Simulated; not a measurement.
According to PBEsol (plane waves, PAW), N in the hexagonal phase (P6_3/mmc; N on 4f) relaxes to a = 4.433 Å, c = 7.451 Å.

The Kohn–Sham gap is 7.44 eV (indirect). The valence maximum lies at Γ and the conduction minimum at K (2 equivalent valleys).

The workflow started from a Materials Project entry (that database holds measured and hypothetical structures alike); the Crystallography Open Database copy checked does not list it. It is not the usual solid phase (space group No. 205). Symmetry was held in the PBEsol relaxation; whether a distortion lowers the energy is not shown. The substance is a gas or liquid at ambient conditions. A crystal of weakly bound molecules computed without a dispersion correction: the cell and the soft elastic constants depend strongly on that.

Potentials: the later of the program's two PAW sets.
